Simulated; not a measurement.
# YZn: one input, then a changed one

The cell is the one relaxed in the Materials Project (mp-2516), not relaxed further here; entries there can be hypothetical. The listed cell was then made from it by scaling, straining or moving an atom.

First run: DFT, PBEsol, all-electron PAW with datasets made for the crystal, scalar-relativistic.

Command: `dft run input.yaml --threads 1 --pin off --max-ram 2048MiB --backend cpu --events-out ev --progress --plain --runs-dir out` The run took 46 s on 1 thread of Arm Neoverse N1, with other jobs on the host, peak memory 0.65 GiB.

```yaml
crystal:
  lattice:
    - [3.56236652, 0.0, 0.0]
    - [0.0, 3.56236652, 0.0]
    - [0.0, 0.0, 3.56236652]
  atoms:
    - { symbol: "Y", position: [0.0, 0.0, 0.0] }
    - { symbol: Zn, position: [0.5, 0.5, 0.5336854727] }
kpoints:
  mp_grid: { grid: [10, 10, 10] }
scf:
  occupations: { method: fermi_dirac, width: 0.05 }
hamiltonian:
  xc: pbesol
  pseudopotentials: { kind: all_electron, datasets: crystal }
output:
  forces: true
  stress: true
  eigenvalues: true
  efg: { contact_densities: true }
```

Result: converged; pressure -1.93 GPa; largest force 0.316 eV/Å; 9 SCF iterations.

Spin polarisation is left out, and whether a magnetic state lies lower isn't shown here.

The input is then changed:

```diff
@@ -10,5 +10,6 @@
   mp_grid: { grid: [10, 10, 10] }
 scf:
-  occupations: { method: fermi_dirac, width: 0.05 }
+  occupations: { method: methfessel_paxton, width: 0.1 }
+  mixing: { preconditioner: resta }
 hamiltonian:
   xc: pbesol
```

**Question.** What does the second run give?

**Answer.** It converged; energy at zero smearing +0.7 meV/atom from the first run; pressure -1.90 GPa; largest force 0.316 eV/Å; 9 SCF iterations.

The results part of its log:

```
SCF 1 converged in 9 iterations: F = -140901.336934 eV  dr2 = 6.09e-9
  Residual-converged pass: ⟨swp⟩=3.8  Hψ=4367  notcnv=0  max |occ|·‖R‖ = 5.2e-6 eV (tolerance 5.3e-6 eV)  dr2=6.53e-9  dr2_onsite=5.49e-9  max |Δocc| = 3.2e-8
  greatest PAW one-centre occupation: 0.992 electrons in one spin orbital (limit 2), on the Y atom at site 0 (counted from 0), in its partial waves of l = 0
SCF converged after 9 iterations
Stability not checked: this state was not tested for a lower state beside it, because cold or Methfessel-Paxton smearing, or corrected tetrahedra, fill the levels in a way that the test cannot read (fill_not_monotonic; see scf.lower_state_search)
Free energy (F): -140901.336934 eV
Harris-Foulkes:  -140901.336934 eV  (|F-HF|=5.15e-9)
Internal energy: -140901.334509 eV  (E = F + TS)
E sigma→0 (E₀):  -140901.336328 eV
Entropy (-TS):   -0.002425 eV (-1.213 meV/atom)
Past the cutoff: the bands carry plane waves up to 1.75 times it, of which those up to 1.5 times it add -0.000261 eV an atom, each by itself; the spheres take 0.000234 eV an atom off the energy for waves past 1.75 times it
By the cutoff:   a pressure is off by up to 0.006 GPa (1.2 times the spheres' own share and the shells' term, over an atom's volume, and 0.004 GPa: a bound that held against runs at twice the plane waves)
Past the cutoffs: a stress includes 0.0014 GPa for waves and charges beyond them, in addition to the slope of what the spheres take
In the spheres:  the bands' charges fall short by 2.0e-7 e at most (sound up to 1e-3)
Fermi energy:    12.341384 eV
--- Per-component energies (eV) ---
  The terms above E_closure are by the made datasets' own strengths, without shells solved beside the bands.
--- Forces (eV/Å), atoms counted from 1 ---
  atom   1  Y      0.00000000     0.00000000     0.31590817
  atom   2  Zn     0.00000000     0.00000000    -0.31592162
  max |Σ_I F_I| component: 1.34e-5 eV/Å
--- Stress (GPa, compression-positive) ---
       -1.871447       0.000000      -0.000000
        0.000000      -1.871447       0.000000
       -0.000000       0.000000      -1.951521
  P = ⅓ Tr σ = -1.8981 GPa (-18.981 kbar)
--- PAW observables at the nuclei: V_zz in 10²¹ V/m², potentials from the cell's mean, atoms counted from 1 ---
  atom   1  Y  V_zz =    +0.110287   η = 0.0000   by run symmetry: allowed
            electrostatic potential = -5714.125702 V   contact ρ = 443222.424363 e/Å³
  atom   2  Zn V_zz =    -0.083929   η = 0.0000   by run symmetry: allowed
            electrostatic potential = -3943.881351 V   contact ρ = 166362.001242 e/Å³
--- Band table (eV; the first three rows and the last of 126) ---
  k-point 0: bands = ["-30.2385", "-10.1198", "-10.1198", "-10.1164", "5.3094", "5.3180", "5.3258", "5.5161", "5.5220", "5.5220", "12.2764", "12.3044", "16.5882", "16.5882", "16.6407"]
  k-point 1: bands = ["-30.2361", "-10.1515", "-10.1169", "-10.1169", "5.3245", "5.3427", "5.4599", "5.5181", "5.5189", "5.5189", "12.2446", "12.3407", "15.8142", "15.8142", "16.6518"]
  k-point 2: bands = ["-30.2298", "-10.2419", "-10.1092", "-10.1092", "5.3415", "5.3881", "5.5108", "5.5108", "5.5234", "5.8957", "11.9258", "12.4408", "14.9722", "14.9722", "16.1499"]
  k-point 125: bands = ["-30.1657", "-10.3750", "-10.3750", "-10.3708", "5.4226", "5.4256", "5.4256", "5.6628", "5.6657", "10.4097", "10.4691", "10.4691", "11.9284", "17.5248", "17.5248"]
```
